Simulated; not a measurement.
TaSe₂:
```cif
data_Se6Ta3
_chemical_formula_sum 'Se6 Ta3'
_space_group_name_H-M_alt 'R-3m :H'
_space_group_IT_number 166
_space_group_name_Hall '-R 3 2"'
_cell_length_a 3.49454
_cell_length_b 3.49454
_cell_length_c 21.04278
_cell_angle_alpha 90.000
_cell_angle_beta 90.000
_cell_angle_gamma 120.000
loop_
_atom_site_label
_atom_site_type_symbol
_atom_site_symmetry_multiplicity
_atom_site_Wyckoff_symbol
_atom_site_fract_x
_atom_site_fract_y
_atom_site_fract_z
_atom_site_occupancy
Se1 Se 6 c 0.00000 0.00000 0.25458 1
Ta1 Ta 3 a 0.00000 0.00000 0.00000 1
```
(The calculation used a cell of 3 atoms; values per cell refer to that cell.)

Relaxed at zero pressure with the unnamed program at the PBE level (PAW).

Q: The volume is lowered by 9 % and shape and atoms relax at that volume. What pressure results, and how do the axes share the change?

A: 1.6 GPa; a -1.0 %, b -1.0 %, c -7.2 %; the energy rises by 8 meV/atom.

Q: Give the new structure.

A: 
Space group R-3m, hexagonal axes (No. 166); a = 3.4606 Å, b = 3.4606 Å, c = 19.5262 Å, α = 90.00°, β = 90.00°, γ = 120.00°

| atom | site | symmetry | x | y | z |
|---|---|---|---|---|---|
| Se | 6c | 3m | 0.0000 | 0.0000 | 0.2479 |
| Ta | 3a | -3m | 0.0000 | 0.0000 | 0.0000 |

The phase is kept; no other phase was compared at this pressure.

The workflow started from an entry of the Crystallography Open Database (COD), which files this formula under 5 space groups. Whether it is the stable phase at ambient conditions was not checked. The cell was relaxed with PBE under the symmetry of its start; its stability against distortions is not shown here. The run is not spin-polarised. A crystal of weakly bound layers computed without a dispersion correction: the cell and the soft elastic constants depend strongly on that. Scalar-relativistic: spin–orbit coupling is off unless named, which matters more the heavier the elements.

Potentials: the later of the program's two PAW sets.
